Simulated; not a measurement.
Relaxed-ion elastic tensor of Li2O2 in space group P6_3/mmc (No. 194; Li on 2a, Li on 2c, O on 4f) in GPa (Voigt order), DFT-PBEsol with PAW potentials; density 2.38 g/cm³, 7.99 Å³ per atom.

```
      1     2     3     4     5     6
-  ----  ----  ----  ----  ----  ----
1   170  58.1  13.5   0.0   0.0   0.0
2  58.1   170  13.5   0.0   0.0   0.0
3  13.5  13.5   180   0.0   0.0   0.0
4   0.0   0.0   0.0  37.5   0.0   0.0
5   0.0   0.0   0.0   0.0  37.5   0.0
6   0.0   0.0   0.0   0.0   0.0  56.1
```

**Question.** Is the crystal mechanically stable?

**Answer.** Yes: the smallest eigenvalue of C is 37.5 GPa.

**Question.** Work out the Voigt, Reuss and Hill averages.

**Answer.** K_V = 76.8, K_R = 76.3, K_H = 76.6; G_V = 55.3, G_R = 49.9, G_H = 52.6 GPa.

**Question.** Give Young's modulus, Poisson's ratio, Pugh's ratio and the universal anisotropy index.

**Answer.** E = 9KG/(3K + G) = 128 GPa; ν = 0.22; K/G = 1.46 (brittle by the Pugh limit of 1.75); A_U = 5G_V/G_R + K_V/K_R − 6 = 0.55.

**Question.** Estimate the sound speeds and the Debye temperature.

**Answer.** v_l = √((K + 4G/3)/ρ) = 7840 m/s, v_t = √(G/ρ) = 4700 m/s, mean 5200 m/s; Θ = (h/k)(3n/4πV)^(1/3) v_m = 774 K.

**Question.** Solve the Christoffel equation for the three sound speeds along x, y, z.

**Answer.** Eigenvalues of C_ijkl n_j n_l equal ρv². In km/s, slowest first: x 3.97, 4.85, 8.45; y 3.97, 4.85, 8.45; z 3.97, 3.97, 8.70.

**Question.** How much does each axis shrink under pressure?

**Answer.** Linear compressibilities β_i = Σ_j S_ij (j = 1 to 3): x 4.1, y 4.1, z 4.9 per TPa.

The first step of the workflow began from a Materials Project structure, measured or hypothetical; the Crystallography Open Database files this formula in space group No. 194, but the cells were not matched. Whether it is the stable phase at ambient conditions was not checked. The cell was relaxed with PBEsol under the symmetry of its start; phonons on a q-mesh show no instability.

Potentials: the later of the program's two PAW sets.
